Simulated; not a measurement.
# Is this Sc3SiF stable against decomposition?

All numbers below come from DFT PBE, scalar-relativistic, plane waves, PAW. Settings: cutoff 420 eV, Γ-centred meshes spaced at most about 0.3 Å⁻¹, and about 0.25 Å⁻¹ or finer for metals (2π included), Gaussian smearing. No spin polarisation.

The zero of energy is the elements' standard structures at the same level (F₂ as a molecule); no fitted shifts are applied.

All energies are static (0 K, no zero-point motion).

The competitors are the elements and 5 reference phases of this chemical system (from databases or known types: Sc5Si3, ScF3, ScSi, ScSi2, SiF4), relaxed at the same level; other known phases may be missing.

The candidate was reached from: random cell.

Space group P4mm (No. 99). a = 5.019 Å, b = 5.019 Å, c = 5.164 Å, α = 90.00°, β = 90.00°, γ = 90.00°
```
atom  site  symmetry       x       y       z
  Sc    2c      2mm. 0.5000  0.0000  0.7926
  Sc    1b       4mm  0.5000  0.5000  0.2847
  Si    1b       4mm  0.5000  0.5000  0.7844
   F    1a       4mm  0.0000  0.0000  0.7924
```

Task: Where does it stand against these competitors?

Result: Not stable. Its formation energy is -0.686 eV/atom. The lowest competing mixture at this composition is this:

```json
{"phase": "Sc", "space group": "-", "source": "element", "share of atoms": "0.2000", "ΔE_f (eV/atom)": "0.000"}
{"phase": "ScF3", "space group": "Pm-3m (No. 221)", "source": "Materials Project", "share of atoms": "0.2667", "ΔE_f (eV/atom)": "-3.968"}
{"phase": "Sc5Si3", "space group": "P6_3/mcm (No. 193)", "source": "Materials Project", "share of atoms": "0.5333", "ΔE_f (eV/atom)": "-0.771"}
```

The mixture lies at -1.469 eV/atom, and the candidate lies 0.78 eV/atom above it. The candidate matches no cell in the subsets of the Crystallography Open Database and the Materials Project at hand. The margin is far too high for a likely synthesis.
